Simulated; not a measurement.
GaN:
```xyz
4
Lattice="3.1516 0.0000 0.0000 -1.5758 2.7294 0.0000 0.0000 0.0000 5.1382" Properties=species:S:1:pos:R:3 pbc="T T T"
Ga     1.5758     0.9098     2.5655
Ga     0.0000     1.8196     5.1346
N      1.5758     0.9098     4.4995
N      0.0000     1.8196     1.9304
```

Tensor components refer to the Cartesian frame of this cell.

**Question.** Give the high-frequency dielectric tensor and the Born effective charge tensors of the independent atoms from DFPT, LDA in a plane-wave PAW code.

**Answer.** 
ε∞:
```
5.62  0.00  0.00
0.00  5.62  0.00
0.00  0.00  5.85
```
Z* of atom 1 (Ga), rows: field, columns: displacement, in e:
```
2.59  0.00  0.00
0.00  2.59  0.00
0.00  0.00  2.73
```
Z* of atom 3 (N), rows: field, columns: displacement, in e:
```
-2.59   0.00   0.00
 0.00  -2.59   0.00
 0.00   0.00  -2.73
```

Space group P6_3mc (wurtzite). Symmetry was held in the LDA relaxation. Spin–orbit coupling is left out wherever it is not named.

Potentials: the earlier of the program's two PAW sets. The files were generated under PBE; for other functionals the program regenerates the frozen cores, and for LDA and PBEsol the local potential too.
